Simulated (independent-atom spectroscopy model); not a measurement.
# X-ray reflectivity of ZrN / SiC

Simulated: specular X-ray reflectivity by Parratt recursion with Névot-Croce roughness and Henke factors; no beam divergence or background; θ is the grazing angle of incidence, not 2θ. Photon energy 10000 eV; layers from the top.

| layer | density (g/cm³) | thickness (nm) | roughness of its top (nm) |
| --- | --- | --- | --- |
| ZrN | 6.9 | 1.98 | 0.66 |
| SiC | 3.21 | substrate | 0.65 |

```tsv
θ (°)	log₁₀ R
0.1	-0.01
0.15	-0.02
0.2	-0.04
0.25	-0.87
0.3	-1.25
0.35	-1.51
0.4	-1.72
0.45	-1.91
0.5	-2.07
0.55	-2.23
0.6	-2.38
0.65	-2.52
0.7	-2.66
0.75	-2.81
0.8	-2.95
0.85	-3.10
0.9	-3.24
0.95	-3.39
1	-3.55
1.05	-3.71
1.1	-3.87
1.15	-4.04
1.2	-4.21
1.25	-4.40
1.3	-4.59
1.35	-4.78
1.4	-4.99
1.45	-5.21
1.5	-5.43
1.55	-5.67
1.6	-5.92
1.65	-6.17
1.7	-6.43
1.75	-6.67
1.8	-6.88
1.85	-7.04
1.9	-7.15
1.95	-7.22
2	-7.27
2.05	-7.33
2.1	-7.39
2.15	-7.47
2.2	-7.55
2.25	-7.65
2.3	-7.76
2.35	-7.88
2.4	-8.01
2.45	-8.15
2.5	-8.30
2.55	-8.46
```

The reflectivity stays below one half from 0.25° on. Away from its ends the grid shows no minima deeper than 0.02 in log₁₀ R, and log₁₀ R is -8.5 at 2.55°.
